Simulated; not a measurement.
InAs:
```xyz
4
Lattice="4.2501 0.0000 0.0000 -2.1251 3.6807 0.0000 0.0000 0.0000 6.9888" Properties=species:S:1:pos:R:3 pbc="T T T"
In     2.1251     1.2269     3.4988
In     0.0000     2.4538     0.0044
As     2.1251     1.2269     6.1143
As     0.0000     2.4538     2.6199
```

Relaxed with LDA.

Task: Decompose the optical modes at the zone centre into irreducible representations, and say which are infrared and Raman allowed.

Result: Point group 6mm: Γ_opt = A1 + 2B1 + E1 + 2E2. Infrared: A1, E1. Raman: A1, E1, E2.

Task: Assign frequencies (DFPT, the unnamed program at the LDA level (PAW)).

Result: E2 39, B1 151, B1 207, E2 212, A1 214, E1 217 cm⁻¹.

Subscripts of B labels follow the axes of the standard setting.

Space group P6_3mc (wurtzite). The first step of the workflow began from a Materials Project structure, measured or hypothetical; the Crystallography Open Database copy checked does not list it. It is not the phase usual at ambient conditions (space group No. 216). Symmetry was held in the LDA relaxation; whether a distortion lowers the energy is not shown. As this level gives no gap, phonon frequencies hold no LO–TO term and depend on the k-mesh and smearing (Fermi–Dirac, 0.1 eV here).

Potentials: the later of the program's two PAW sets.
